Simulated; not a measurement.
The relaxed structure here is a generated cell of Pt: the first start was made by placing the elements on the sites of a structure type, and the end was not matched to a known phase here, so it may be hypothetical. Known forms of Pt include space group No. 225.

A relaxed structure of Pt. Space group Pm-3m (No. 221), simple cubic type. Level of theory: PBEsol (plane waves to 420 eV, PAW, scalar-relativistic).

```cif
data_Pt
_chemical_formula_sum 'Pt1'
_space_group_name_H-M_alt 'Pm-3m'
_space_group_IT_number 221
_space_group_name_Hall '-P 4 2 3'
_cell_length_a 2.58718
_cell_length_b 2.58718
_cell_length_c 2.58718
_cell_angle_alpha 90.000
_cell_angle_beta 90.000
_cell_angle_gamma 90.000
loop_
_atom_site_label
_atom_site_type_symbol
_atom_site_symmetry_multiplicity
_atom_site_Wyckoff_symbol
_atom_site_fract_x
_atom_site_fract_y
_atom_site_fract_z
_atom_site_occupancy
Pt1 Pt 1 a 0.00000 0.00000 0.00000 1
```

| Item | Result |
|---|---|
| Volume per atom | 17.32 Å³ |
| Density | 18.71 g/cm³ |
| Band gap | no gap (metallic) |
| Density of states at the Fermi level | about 1.2 states/eV/atom (0.05 eV Fermi–Dirac broadening, 18×18×18 k-mesh) |
| Shortest distances | Pt–Pt 2.59 Å |
| k-mesh | 18×18×18 |

No spin polarisation in the result.

The run could not lose the symmetry of its start: the end is stationary, and may be a saddle point rather than a minimum.
